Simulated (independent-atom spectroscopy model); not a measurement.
Simulated characterisation of ErNi

Density 9.633 g/cm³ (from a cell in the Crystallography Open Database); formula mass 226 g/mol; mass fractions Er 74.0 %, Ni 26.0 %.

**Electron-excited X-ray lines.** Simulated for a thin foil from relativistic binary-encounter-Bethe cross sections with tabulated yields, Coster-Kronig feeding and branching; no absorption or detector response. Only a fixed set of main lines is modelled (Kα, Kβ; from Sc Lℓ, Lη, Lα, Lβ1-4,6,15, Lγ1-3; from Gd Mα and Mβ, which are rough), and Siegbahn partners within 80 eV are merged at their weighted mean. Lines under 0.5 % are left out.

Conditions: 200 keV beam, spectrum up to 20 keV.

```tsv
energy (keV)	assignment	relative intensity
0.743	Ni Lℓ	5.7
0.760	Ni Lη	1.5
0.851	Ni Lα1,2	76.9
0.868	Ni Lβ1	21.2
0.940	Ni Lβ3,4	4.1
1.405	Er Mα1,2	100.0
1.449	Er Mβ	34.2
6.151	Er Lℓ	3.5
6.944	Er Lα1,2	81.8
7.058	Er Lη	0.96
7.472	Ni Kα1,2	82.4
7.745	Er Lβ4	6.8
7.811	Er Lβ1	35.8
7.909	Er Lβ6	0.83
7.939	Er Lβ3	9.3
8.189	Er Lβ2,15	13.9
8.265	Ni Kβ1,3	11.2
9.088	Er Lγ1	6.3
9.412	Er Lγ2,3	4.0
```

**Photoelectron survey.** Simulated without chemical shifts from Dirac-Slater cross sections, dipole angular factors and TPP-2M paths; analyser transmission is flat. The TPP-2M gap parameter is set to 0, which shortens the paths if the solid is an insulator. Listed are full shells bound by more than 14 eV, with kinetic energy above 150 eV and area above 1 % of the strongest (a doublet is listed only if both partners pass the cuts on binding and kinetic energy, and then whole if its stronger partner passes 1 %); Auger lines and the 2s levels of N, O and F are left out, and shallow levels are bands in real solids.

Conditions: photon energy 1486.7 eV, 60° between source and analyser.

| binding energy (eV) | assignment | relative intensity |
| --- | --- | --- |
| 24.7 | Er 5p3/2 | 5.0 |
| 31.4 | Er 5p1/2 | 2.4 |
| 50.6 | Er 5s | 2.6 |
| 66.2 | Ni 3p3/2 | 12.4 |
| 68.0 | Ni 3p1/2 | 6.4 |
| 110.8 | Ni 3s | 7.6 |
| 167.6 | Er 4d | 100.0 |
| 320.2 | Er 4p3/2 | 32.9 |
| 366.2 | Er 4p1/2 | 14.3 |
| 449.8 | Er 4s | 11.6 |
| 852.7 | Ni 2p3/2 | 66.7 |
| 870.0 | Ni 2p1/2 | 33.8 |
| 1008.6 | Ni 2s | 20.9 |

**X-ray optical constants.** With n = 1 − δ + iβ, δ and β are computed by summing Henke factors over the formula unit; they are rough near edges. The attenuation length counts photoabsorption alone, and no critical angle is given where β exceeds 0.3 δ.

| hν (eV) | δ | β | attenuation length (μm) | critical angle (°) |
| --- | --- | --- | --- | --- |
| 78.5 | 4.262e-02 | 5.600e-02 | 0.0224 | – |
| 377 | 5.882e-03 | 3.182e-03 | 0.0823 | – |
| 392.4 | 5.503e-03 | 2.898e-03 | 0.0868 | – |
| 520 | 3.436e-03 | 1.486e-03 | 0.128 | – |
| 652 | 2.260e-03 | 8.129e-04 | 0.186 | – |
| 929.7 | 1.117e-03 | 5.695e-04 | 0.186 | – |
| 1253.6 | 6.482e-04 | 2.338e-04 | 0.337 | – |
| 2984.3 | 1.800e-04 | 4.226e-05 | 0.782 | 1.09 |
| 12398.4 | 1.090e-05 | 1.258e-06 | 6.32 | 0.267 |
| 22162.9 | 3.465e-06 | 1.481e-07 | 30.1 | 0.151 |

The total electron density is 2.46 per Å³.

**Electron mean free paths.** Computed with TPP-2M (inelastic) and free-atom Dirac partial waves (elastic, transport); the effective attenuation length for overlayers is L = λ(1 − 0.738 ω) with albedo ω = λ/(λ + λ_tr). The TPP-2M gap parameter is set to 0, which shortens the paths if the solid is an insulator. Both formulas are extrapolated above 2 keV.

TPP-2M valence count per formula unit: 19; free-electron plasmon energy 25.9 eV.

| energy (eV) | inelastic λ (nm) | elastic (nm) | transport (nm) | albedo | attenuation length (nm) |
| --- | --- | --- | --- | --- | --- |
| 100 | 0.450 | 0.276 | 1.25 | 0.265 | 0.362 |
| 700 | 1.23 | 0.712 | 2.79 | 0.306 | 0.952 |
| 1200 | 1.83 | 0.940 | 4.82 | 0.275 | 1.46 |
| 1400 | 2.05 | 1.02 | 5.71 | 0.265 | 1.65 |
| 1540 | 2.21 | 1.07 | 6.36 | 0.258 | 1.79 |
| 1670 | 2.35 | 1.12 | 7.02 | 0.251 | 1.92 |
| 5000 | 5.67 | 2.08 | 29.7 | 0.160 | 5.00 |
| 8000 | 8.37 | 2.78 | 59.0 | 0.124 | 7.61 |
